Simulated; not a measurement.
## Intermetallics at Al joints and contacts

Candidates compared on computed values. At a bond pad, solder joint or contact a metal film reacts with Al. The energy released drives the reaction, and the change of volume leaves voids or stress.

The reference row is AuAl2. A metal film 200 nm thick converts fully to the phase named, taking solid Al as needed.

**Data**

Methods, by column: volume per atom: r²SCAN, relaxed cell; metal volume, Al volume: r²SCAN, the element in its room-temperature structure; ΔH_f: r²SCAN, 0 K, against the elements in the same set-up, no fitted corrections.

Model: product = film × (1 + y) × V/V(metal); Al consumed = film × y × V(Al)/V(metal); volume change = (1 + y)V/(V(metal) + yV(Al)) − 1; energy per metal atom = ΔH_f × (1 + y).

| crystal | Al atoms per metal atom | V (Å³/atom) | V of the metal (Å³/atom) | V of Al (Å³/atom) | ΔH_f (eV/atom) | product thickness (nm) | Al consumed (nm) | volume change (%) | energy per metal atom (eV) |
|---|---|---|---|---|---|---|---|---|---|
| NiAl (CsCl type) | 1.000 | 11.74 | 10.52 | 15.90 | −0.677 | 446 | 302 | −11.1 | −1.35 |
| ScAl3 (Cu3Au type) | 3.000 | 17.05 | 24.91 | 15.90 | −0.493 | 548 | 383 | −6.1 | −1.97 |
| TiAl3 (I4/mmm) | 3.000 | 15.65 | 17.31 | 15.90 | −0.433 | 723 | 551 | −3.7 | −1.73 |
| TiAl (P4/mmm) | 1.000 | 16.05 | 17.31 | 15.90 | −0.445 | 371 | 184 | −3.3 | −0.89 |
| AuAl2 (Fm-3m), reference | 2.000 | 18.09 | 17.53 | 15.90 | −0.485 | 619 | 363 | 10.0 | −1.46 |

Runs started from generated or typed cells of the structure named: NiAl; ScAl3; TiAl3; TiAl. All five compounds were run without spin polarisation. Spin–orbit coupling is left out unless named. ΔH_f counts from the lowest computed solid of each element: Al (Fm-3m), Au (Fm-3m), Ni (Fm-3m, ferromagnetic), Sc (P6_3/mmc), Ti (P6/mmm, the ω phase, which r²SCAN puts below the usual hcp one).

**Worked example**

For TiAl, step by step:

- product thickness: 200 × (1 + 1.000) × 16.05/17.31 = 371 nm
- Al consumed: 200 × 1.000 × 15.90/17.31 = 184 nm
- volume change: 100 × ((1 + 1.000) × 16.05/(17.31 + 1.000 × 15.90) − 1) = −3.3 %
- energy per metal atom: −0.445 × (1 + 1.000) = −0.89 eV

**Result**

In order of volume change, from swelling to the most shrinkage (either brings stress or voids, so the order is not one of merit): AuAl2 (10.0 ± 1.2), TiAl (−3.3 ± 1.1) ≈ TiAl3 (−3.7 ± 1.0), ScAl3 (−6.1 ± 1.0), NiAl (−11.1 ± 1.0). The ± follows from allowances picked for this note (volume per atom 1 %, metal volume 1 %, 0.3 % on the figure itself, none for the volume of Al, whose error shifts all rows the same way), carried to first order and added in quadrature; ≈ joins neighbours closer than their two ± added in quadrature.

AuAl2 is the only row that swells. TiAl3 changes less in volume than AuAl2 but releases more energy per metal atom.

**Caveats**

With Al in excess the reaction goes on to the richest stable phase, which need not be among the rows; which phase grows first, and how fast, is kinetic. Phases over 50 meV/atom above the lowest one at hand were not drawn (by r²SCAN where it compared them, else by the largest value; a layered or molecular lowest phase counts only with a dispersion term); other phases could lie lower still. The rows are a sample and no shortlist: familiar crystals first, some related and some not, whatever their agreement with measurement; tables with many equal figures were not kept. Limits of the draw: ΔH_f under −0.02 eV/atom; for ΔH_f, runs without a dispersion term and no Mn. As a rule kept out of such tables: 4f compounds, open-shell compounds run without a Hubbard term, cells found unstable in the tests at hand, cells close to a higher symmetry, and runs set to a pressure or over 12 % in volume from the crystal's fullest run.
